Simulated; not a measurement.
FSi:
```
CELL_PARAMETERS angstrom
      3.92124     0.00000     0.00000
     -1.96062     3.39590     0.00000
      0.00000     0.00000    34.00000
ATOMIC_POSITIONS crystal
  Si 0.33333 0.66667 0.48954
  Si 0.66667 0.33333 0.51046
  F  0.33333 0.66667 0.44222
  F  0.66667 0.33333 0.55778
```
The layer is periodic in x and y and isolated along z.

Relaxed with r²SCAN+D4. 

Problem. HSE06 on this cell (PAW) gives a gap of 1.48 eV. What does r²SCAN+D4 give?

Solution. 0.81 eV.

Cost on shared cores: the r²SCAN+D4 run (SCF on a 12×12×1 mesh, then bands and DOS) about 90 core-seconds (a rough figure), the HSE06 run (SCF on 9×9×1, then a few points) very roughly 8 core-minutes; the tasks are unlike.

Space group P-3m1 (capped honeycomb (chair)-type). The layer was typed in or built on a layer type; whether it exists free-standing was not checked. The cell was relaxed with r²SCAN+D4 under the symmetry of its start; its stability against distortions is not shown here.

Potentials: the later of the program's two PAW sets.

The program is a plane-wave DFT code.
